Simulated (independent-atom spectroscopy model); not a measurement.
# Data sheet for ErAl₂Ge₂ from an independent-atom model

Density 6.002 g/cm³ (from a DFT-relaxed cell); formula mass 366 g/mol; mass fractions Er 45.7 %, Al 14.7 %, Ge 39.6 %.

**Photoelectron survey.** Simulated without chemical shifts from Dirac-Slater cross sections, dipole angular factors and TPP-2M paths; analyser transmission is flat. The TPP-2M gap parameter is set to 0, which shortens the paths if the solid is an insulator. At this photon energy non-dipole terms are ignored and TPP-2M is extrapolated. Listed are full shells bound by more than 14 eV, with kinetic energy above 150 eV and area above 1 % of the strongest (a doublet is listed only if both partners pass the cuts on binding and kinetic energy, and then whole if its stronger partner passes 1 %); Auger lines and the 2s levels of N, O and F are left out, and shallow levels are bands in real solids.

Conditions: photon energy 2984.3 eV, 54.7° between source and analyser.

```tsv
binding energy (eV)	assignment	relative intensity
24.7	Er 5p3/2	2.9
29.2	Ge 3d5/2	2.4
29.8	Ge 3d3/2	1.7
31.4	Er 5p1/2	1.5
50.6	Er 5s	1.6
72.6	Al 2p	1.7
117.8	Al 2s	4.8
120.8	Ge 3p3/2	14.3
124.9	Ge 3p1/2	7.6
167.6	Er 4d	41.5
180.1	Ge 3s	11.0
320.2	Er 4p3/2	20.9
366.2	Er 4p1/2	10.5
449.8	Er 4s	8.5
1217.0	Ge 2p3/2	85.0
1248.1	Ge 2p1/2	44.4
1409.0	Er 3d5/2	100.0
1414.6	Ge 2s	42.6
1453.0	Er 3d3/2	69.9
1559.0	Al 1s	49.1
1812.0	Er 3p3/2	48.1
2006.0	Er 3p1/2	19.7
2206.0	Er 3s	11.4
```

**Electron-excited X-ray lines.** Line intensities are computed for a thin foil, without absorption or detector efficiency. Only a fixed set of main lines is modelled (Kα, Kβ; from Sc Lℓ, Lη, Lα, Lβ1-4,6,15, Lγ1-3; from Gd Mα and Mβ, which are rough), and Siegbahn partners within 80 eV are merged at their weighted mean. Lines under 0.5 % are left out.

Conditions: 200 keV beam, spectrum up to 20 keV.

```
energy (keV)  assignment  relative intensity
       1.037       Ge Lℓ                 4.9
       1.068       Ge Lη                 1.9
       1.188    Ge Lα1,2               100.0
       1.219      Ge Lβ1                42.3
       1.291    Ge Lβ3,4                 5.5
       1.405    Er Mα1,2                58.8
       1.449       Er Mβ                20.1
       1.487    Al Kα1,2                81.0
       1.554    Al Kβ1,3                 1.1
       6.151       Er Lℓ                 2.1
       6.944    Er Lα1,2                48.1
       7.058       Er Lη                0.57
       7.745      Er Lβ4                 4.0
       7.811      Er Lβ1                21.1
       7.939      Er Lβ3                 5.5
       8.189   Er Lβ2,15                 8.2
       9.088      Er Lγ1                 3.7
       9.412    Er Lγ2,3                 2.3
       9.876    Ge Kα1,2                84.0
      10.980    Ge Kβ1,3                12.0
```

**Photon attenuation.** Calculated by the mixture rule from the Elam, Ravel and Sieber tables (narrow beam).

| hν (keV) | μ/ρ (cm²/g) | half-value layer (mm) | photo (%) | coherent (%) | incoherent (%) |
| --- | --- | --- | --- | --- | --- |
| 12.9 | 129.7 | 0.00890 | 98.5 | 1.5 | 0.1 |
| 14.6 | 94.30 | 0.0122 | 98.2 | 1.7 | 0.1 |
| 20 | 40.99 | 0.0282 | 97.0 | 2.7 | 0.2 |
| 50 | 3.492 | 0.331 | 88.1 | 8.5 | 3.4 |
| 80 | 3.364 | 0.343 | 92.4 | 4.1 | 3.5 |
| 100 | 1.901 | 0.607 | 88.9 | 5.0 | 6.1 |
| 150 | 0.7058 | 1.64 | 78.2 | 6.5 | 15.4 |
| 356 | 0.1459 | 7.92 | 35.8 | 6.3 | 57.9 |
| 511 | 0.09915 | 11.6 | 21.1 | 4.6 | 74.2 |
| 540 | 0.09444 | 12.2 | 19.4 | 4.4 | 76.2 |
